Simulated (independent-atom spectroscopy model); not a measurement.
Calculated: angle-resolved photoelectron peak ratio of a uniform film on a substrate, with effective attenuation lengths from TPP-2M inelastic mean free paths (nominal band gaps) corrected for elastic scattering by the single-scattering albedo, Dirac-Hartree-Slater cross sections, magic-angle geometry in the dipole approximation. Angles are from the surface normal. Film Al₂O₃ (3.67 g/cm³) on Si (2.33 g/cm³), photon energy 1253.6 eV, peaks O 1s (film) and Si 2s (substrate).

Attenuation lengths: 1.66 nm for the film peak in the film, 2.40 nm for the substrate peak in the film and 2.33 nm in the substrate.

Q: The model is R = R∞·[1 − exp(−d/(L_f cos θ))]/exp(−d/(L_s cos θ)), with L_f and L_s the lengths of the film and substrate peaks in the film, and R∞ = 3.076 the ratio of the two bulk signals. How thick is the film?

```
emission angle (°)  film/substrate ratio
                 0                  3.70
                10                  3.77
                20                  4.01
                30                  4.45
                40                  5.25
                45                  5.87
                50                  6.74
                55                  8.00
```

A: d = 1.6 nm. At normal emission 1 − exp(−d/L_f) = 0.618 and exp(−d/L_s) = 0.513, which gives R ≈ 3.70.
